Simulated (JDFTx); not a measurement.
An input for a modified build of JDFTx (ScAl(100), linear PCM (GLSSA13), water, 0.5 M NaF; bohr, hartree) and the course of its log:

```
lattice \
  6.3690384441 0.0000000000 0.0000000000 \
  0.0000000000 6.3690384441 0.0000000000 \
  0.0000000000 0.0000000000 42.8967830290
coords-type Lattice
ion Al 0.0000000000 0.0000000000 -0.0742367840 0
ion Al 0.0000000000 0.0000000000 0.0742367840 0
ion Sc 0.5000000000 0.5000000000 -0.1481936637 0
ion Sc 0.5000000000 0.5000000000 0.0000000000 0
ion Sc 0.5000000000 0.5000000000 0.1481936637 0
ion-species pseudo/al_pbe_v1.upf
ion-species pseudo/sc_pbe_v1.upf
elec-cutoff 20 100
elec-ex-corr gga-PBE
coulomb-interaction Slab 001
coulomb-truncation-embed 0 0 0
kpoint-folding 6 6 1
elec-smearing Fermi 0.01
elec-n-bands 31
electronic-scf nIterations 100 energyDiffThreshold 1e-08
fluid LinearPCM
pcm-variant GLSSA13
fluid-solvent H2O
fluid-cation Na+ 0.5
fluid-anion F- 0.5
fluid-minimize nIterations 400 knormThreshold 1e-12
wavefunction read vac.wfns
elec-initial-eigenvals vac.eigenvals
dump-name f0.$VAR
dump End State Ecomponents EigStats BandEigs Forces ElecDensity IonicPositions Fillings Kpoints Dtot FluidDebug BoundCharge FluidDensity
```

```
[one cycle in 5 is shown, and the last three; fluid-solver lines are left out]
	FillingsUpdate:  mu: -0.107797751  nElectrons: 39.000000
SCF: Cycle:  0   F: -144.760918047643713   dF: -6.508e-04   |Residual|: 5.993e-03   |deigs|: 3.569e-04
	FillingsUpdate:  mu: -0.080465762  nElectrons: 39.000000
SCF: Cycle:  5   F: -144.765693234751978   dF: +3.337e-04   |Residual|: 3.949e-03   |deigs|: 4.415e-03
	FillingsUpdate:  mu: -0.077641322  nElectrons: 39.000000
SCF: Cycle: 10   F: -144.765276509227505   dF: +1.732e-03   |Residual|: 8.593e-03   |deigs|: 3.569e-03
	FillingsUpdate:  mu: -0.048610130  nElectrons: 39.000000
SCF: Cycle: 15   F: -144.761842086084897   dF: -2.296e-02   |Residual|: 1.480e-02   |deigs|: 1.154e-02
	FillingsUpdate:  mu: -0.053791579  nElectrons: 39.000000
SCF: Cycle: 20   F: -144.769422159815150   dF: -8.266e-03   |Residual|: 5.834e-03   |deigs|: 6.504e-03
	FillingsUpdate:  mu: -0.051677944  nElectrons: 39.000000
SCF: Cycle: 25   F: -144.768429868039050   dF: -1.332e-03   |Residual|: 6.967e-03   |deigs|: 1.917e-03
	FillingsUpdate:  mu: -0.085393535  nElectrons: 39.000000
SCF: Cycle: 30   F: -144.765003354662355   dF: +2.039e-03   |Residual|: 5.876e-03   |deigs|: 8.348e-03
	FillingsUpdate:  mu: -0.046516922  nElectrons: 39.000000
SCF: Cycle: 35   F: -144.763977131785737   dF: +5.037e-03   |Residual|: 1.337e-02   |deigs|: 1.528e-02
	FillingsUpdate:  mu: -0.027106802  nElectrons: 39.000000
SCF: Cycle: 40   F: -144.691286188613304   dF: +4.916e-02   |Residual|: 3.371e-02   |deigs|: 8.182e-03
	FillingsUpdate:  mu: -0.061948685  nElectrons: 39.000000
SCF: Cycle: 45   F: -144.769594773070821   dF: -7.299e-05   |Residual|: 5.847e-03   |deigs|: 7.036e-03
	FillingsUpdate:  mu: -0.067921413  nElectrons: 39.000000
SCF: Cycle: 50   F: -144.767346758964294   dF: -1.369e-03   |Residual|: 1.196e-02   |deigs|: 4.342e-03
	FillingsUpdate:  mu: -0.051251776  nElectrons: 39.000000
SCF: Cycle: 55   F: -144.767613185239014   dF: -2.662e-03   |Residual|: 1.146e-02   |deigs|: 4.442e-03
	FillingsUpdate:  mu: -0.048199883  nElectrons: 39.000000
SCF: Cycle: 60   F: -144.769597256846566   dF: -9.612e-03   |Residual|: 8.054e-03   |deigs|: 6.322e-03
	FillingsUpdate:  mu: -0.051354265  nElectrons: 39.000000
SCF: Cycle: 65   F: -144.769403978979568   dF: +5.008e-04   |Residual|: 5.712e-03   |deigs|: 2.633e-03
	FillingsUpdate:  mu: -0.052829055  nElectrons: 39.000000
SCF: Cycle: 70   F: -144.772381508796570   dF: -8.168e-04   |Residual|: 5.215e-03   |deigs|: 5.766e-03
	FillingsUpdate:  mu: -0.044771999  nElectrons: 39.000000
SCF: Cycle: 75   F: -144.766077969012713   dF: -2.955e-04   |Residual|: 1.286e-02   |deigs|: 1.919e-04
	FillingsUpdate:  mu: -0.050215278  nElectrons: 39.000000
SCF: Cycle: 80   F: -144.772813680526980   dF: -1.667e-03   |Residual|: 3.757e-03   |deigs|: 4.425e-03
	FillingsUpdate:  mu: -0.053550159  nElectrons: 39.000000
SCF: Cycle: 85   F: -144.774428795845040   dF: -1.232e-03   |Residual|: 5.620e-03   |deigs|: 2.677e-03
	FillingsUpdate:  mu: -0.056326764  nElectrons: 39.000000
SCF: Cycle: 90   F: -144.773568829673536   dF: -7.029e-03   |Residual|: 4.853e-03   |deigs|: 9.114e-03
	FillingsUpdate:  mu: -0.053798434  nElectrons: 39.000000
SCF: Cycle: 95   F: -144.773875718957186   dF: +6.289e-04   |Residual|: 8.399e-03   |deigs|: 1.190e-03
	FillingsUpdate:  mu: -0.054684497  nElectrons: 39.000000
SCF: Cycle: 97   F: -144.773267691965685   dF: +1.290e-04   |Residual|: 7.926e-03   |deigs|: 5.745e-04
	FillingsUpdate:  mu: -0.055556016  nElectrons: 39.000000
SCF: Cycle: 98   F: -144.773483141934832   dF: -2.154e-04   |Residual|: 6.127e-03   |deigs|: 1.129e-03
	FillingsUpdate:  mu: -0.056425275  nElectrons: 39.000000
SCF: Cycle: 99   F: -144.773586691804297   dF: -1.035e-04   |Residual|: 3.885e-03   |deigs|: 1.753e-03
SCF: None of the convergence criteria satisfied after 100 iterations.
IonicMinimize: Iter:   0  F: -144.773586691804297  |grad|_K:  0.000e+00
IonicMinimize: Converged (|grad|_K<1.000000e-04).
```

This run gave no converged result. The electronic loop ended without meeting its threshold, so the last energy, levels and forces aren't results.
